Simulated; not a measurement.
A slice through tetragonal La₃Ni₂O₇ (space group I4/mmm). The slice is one period of a (001) plane (indices of the conventional cell) through atoms, with edges u (3.84 Å) and v (3.84 Å, at 90° to u); positions are given as fractions (u, v).

Level of theory: PBE (plane waves to 420 eV, PAW, scalar-relativistic). k mesh 12×12×12. These are valence fields of a PAW run, semicore shells included where kept as valence: close to a nucleus they are smooth pseudo fields. La3Ni2O7 is run without spin polarisation and with no Hubbard U. La3Ni2O7 was placed on the given prototype; this tetragonal phase is known under high pressure, while the usual form at ambient pressure is orthorhombic, with tilted octahedra. The cell here is relaxed at zero pressure. La3Ni2O7 was relaxed with its symmetry unable to fall.

```
|666543335689998653334566|
|665543234678887643234556|
|555432223566666532223455|
|444322222345554322222344|
|333221112233333221112233|
|222111112223332221111122|
|111111112233333221111111|
|000001122344444322110000|
|000001123455555432110000|
|000001234556665543210000|
|000001234566666543210000|
|000001234566666543210000|
|000001234566666543210000|
|000001234556665543210000|
|000001123455555432110000|
|000001122344444322110000|
|111111112233333221111111|
|222111112223332221111122|
|333221112233333221112233|
|444322222345554322222344|
|555432223566666532223455|
|665543234678887643234556|
|666543335689998653334566|
|666543335689998653334566|
```
Scale: ten equal steps from -1.14 (start of '0') to 1.78 (end of '9'), in the order '0123456789'. Values: log₁₀ of the valence density in e/Å³. The map has 24 points along u (one character each, u = 0 at the left) and 24 along v (v = 0 in the bottom row). The scale is logarithmic, as a density can span decades between atoms and voids.

**Question.** Where are the atoms on this slice, and which are they?

**Answer.** Ni at (0.50, 0.00); O at (0.50, 0.50); O at (0.00, 0.00).
